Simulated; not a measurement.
Recipe of this trial structure of NbCoO₄: random cell by space group and Wyckoff sites (P6/mmm, No. 191). Lengths were set from tabulated atomic sizes, so they are only a guess.

```yaml
crystal:
  lattice:
    - [4.87995, 0.00000, 0.00000]
    - [-2.43997, 4.22616, 0.00000]
    - [0.00000, 0.00000, 6.72775]
  atoms:
    - { symbol: Nb, position: [0.33333, 0.66667, 0.00000] }
    - { symbol: Nb, position: [0.66667, 0.33333, 0.00000] }
    - { symbol: Co, position: [0.00000, 0.00000, 0.24985] }
    - { symbol: Co, position: [0.00000, 0.00000, 0.75015] }
    - { symbol: O, position: [0.50000, 0.00000, 0.66237] }
    - { symbol: O, position: [0.00000, 0.50000, 0.66237] }
    - { symbol: O, position: [0.50000, 0.50000, 0.66237] }
    - { symbol: O, position: [0.00000, 0.50000, 0.33763] }
    - { symbol: O, position: [0.50000, 0.00000, 0.33763] }
    - { symbol: O, position: [0.50000, 0.50000, 0.33763] }
    - { symbol: O, position: [0.00000, 0.00000, 0.50000] }
    - { symbol: O, position: [0.00000, 0.00000, 0.00000] }
```

All numbers below come from an electronic-structure code, DFT PBE, scalar-relativistic, plane waves, PAW. Cutoff 420 eV, Gaussian smearing, Γ-centred meshes. Cell and atoms relax first on a coarse mesh, the cell is then made exact in the group found at 0.06 to 0.08 Å, and last on a converged mesh; the steps can't lower the symmetry of their start. Collinear spin, starting moments Co 3.0 (×2) μB.

A guess keeps its type if space group and coordination stay and the shape of the cell changes little (axis ratios within about 15 %, angles within 6°); the volume may change.

Task: Will the relaxed cell still be of the starting type?

Result: It doesn't keep its type. The symmetry stays P6/mmm (No. 191). The volume per atom grows by 26.7 %, from 11.6 to 14.7 Å³. The shortest distance goes from 1.68 Å (Co–O) to 1.74 Å (Co–O). The ratio c/a of the conventional cell changes by a factor of 0.95. Counting neighbours within 15 % of an atom's shortest distance, the start has Co 2, Nb 12, O 2/7 and the end Co 2, Nb 6, O 2. In detail, at the end around Nb lie 6 O at 1.99 Å; Co is surrounded by 2 O at 1.74–1.77 Å; O on a site of symmetry 2mm is surrounded by 2 Nb at 1.99 Å; 2 more sites not described.

```xyz
12
Lattice="5.3755 0.0000 0.0000 -2.6877 4.6553 0.0000 0.0000 0.0000 7.0275" Properties=species:S:1:pos:R:3 pbc="T T T"
Nb    0.0000    3.1035    0.0000
Nb    2.6877    1.5518    0.0000
Co    0.0000    0.0000    1.7731
Co    0.0000    0.0000    5.2543
O     2.6877    0.0000    5.7761
O    -1.3439    2.3277    5.7761
O     1.3439    2.3277    5.7761
O    -1.3439    2.3277    1.2514
O     2.6877    0.0000    1.2514
O     1.3439    2.3277    1.2514
O     0.0000    0.0000    3.5137
O     0.0000    0.0000    0.0000
```

The last run used collinear spin, a 6×6×6 mesh for its 12-atom cell and Gaussian smearing of 0.10 eV. No Hubbard U is applied to the open shell of Co. Another magnetic order may lie lower. Symmetry constrained the relaxation, so the result can be a saddle point.

In counts of neighbours, a slash parts the counts of unlike sites.

Of two of the runs behind this (PBE cell relaxation; inputs of 12 atoms), the shorter needed 48 s of wall time and the longer 2 min, on one thread of AMD EPYC 9R45 (Zen 5). Launch command: `dft run input.yaml --threads 1 --pin off --max-ram 2560MiB --backend cpu --events-out ev --progress --plain --runs-dir out`. The hosts were shared with other jobs. The program was a development build.
